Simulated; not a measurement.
Input:

Mn₃Si:
```
Mn3Si
1.0
    0.00000     2.82222     2.82222
    2.82222     0.00000     2.82222
    2.82222     2.82222     0.00000
Mn Si
3 1
Direct
  0.25000   0.25000   0.25000
  0.75000   0.75000   0.75000
  0.50000   0.50000   0.50000
  0.00000   0.00000   0.00000
```
The run is spin-polarised.

This is the r²SCAN-relaxed structure.

Task: All from DFT-r²SCAN with PAW potentials, unless another level is named. Estimate the magnetic order.

Result: ferrimagnetic.

Task: What about the Bader charges?

Result: Mn -0.04 to +0.47, Si -0.38 e.

Space group Fm-3m. The workflow started from a Materials Project entry (that database holds measured and hypothetical structures alike); the Crystallography Open Database files this formula in space group No. 225, but the cells were not matched. Its standing as an ambient phase is unchecked. The r²SCAN relaxation kept the symmetry of its start, as lowered by the spin order; whether a distortion lowers the energy is not shown. Magnetic state: ferrimagnetic, chosen from 3 collinear starts compared on coarse meshes (ties went to the first, and starts can fall back to one state), not a proven ground state. Other orbital occupations within this spin state were not tried. For itinerant 3d metals, meta-GGAs of the SCAN family and hybrids are commonly reported to give too large moments.

Potentials: the later of the program's two PAW sets.
